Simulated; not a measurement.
# TiGe2O6: Field gradients at the nuclei

The cell is a Materials Project structure (computed, not necessarily an observed phase), taken as it stands.

Space group C2/c (No. 15); a = 10.0582, b = 9.0511, c = 5.5925 Å, β = 108.39°.

| site | Wyckoff | site symmetry | x | y | z |
| --- | --- | --- | --- | --- | --- |
| Ti | 4e | 2 | 0.5000 | 0.6070 | 0.7500 |
| Ge | 8f | 1 | 0.7055 | 0.9143 | 0.7728 |
| O7 | 8f | 1 | 0.6343 | 0.0194 | 0.5003 |
| O11 | 8f | 1 | 0.6362 | 0.2668 | 0.2143 |
| O15 | 8f | 1 | 0.8919 | 0.9320 | 0.8837 |

One atom of each set is listed; the run and its k-mesh use a cell of 18 atoms with edges of 6.77, 6.77, 5.59 Å.

All values are calculated (DFT, r2SCAN, plane waves and PAW, scalar-relativistic, 500 eV cutoff, Γ-centred 4×4×5 k-points, Fermi–Dirac smearing 0.02 eV), not measured.

C_Q = eQV_zz/h, which is 24.18 MHz for Q = 1 b and V_zz = 10²¹ V/m²; η = (V_xx − V_yy)/V_zz.

Ti-49: I = 7/2, Q = 247.0 mb; 73Ge: I = 9/2, Q = -196.0 mb; ¹⁷O: I = 5/2, Q = -25.58 mb. Nuclear quadrupole moments: year-2017 set (Pyykkö).

```tsv
site	atoms	first shell	V_zz (10²¹ V/m²)	η	C_Q (MHz)
Ti	2	6 O at 1.84–2.18 Å	-2.20	0.06	-13.1
Ge	4	4 O at 1.75–1.79 Å	3.26	0.35	-15.4
O7	4	2 Ge at 1.75 Å, angle 132°	12.58	0.60	-7.78
O11	4	1 Ge at 1.77 Å, 1 Ti at 1.84 Å, angle 145°	9.18	0.08	-5.68
O15	4	1 Ge at 1.79 Å, 2 Ti at 2.02–2.18 Å	8.77	0.58	-5.42
```

At O7 and O11 V_zz runs parallel to the line that joins its two neighbours (within 9°) in each case. At O15 V_zz points along its shortest bond, to Ge (within 8°).

At this cell the r2SCAN pressure is -6 GPa, so with r2SCAN the cell would shrink if it were relaxed. The entry's cell may itself be off. The largest force is 0.5 eV/Å, so the atoms aren't at the calculated equilibrium and relaxing them would move these values.

The run behind this (18 atoms in its input) took 1.9 min on one thread of AMD EPYC 7R43 (Zen 3). The command was `dft run input.yaml --threads 1 --pin off --max-ram 2560MiB --backend cpu --events-out ev --progress --plain --runs-dir out`. The host was shared with other jobs. The program was a development build.
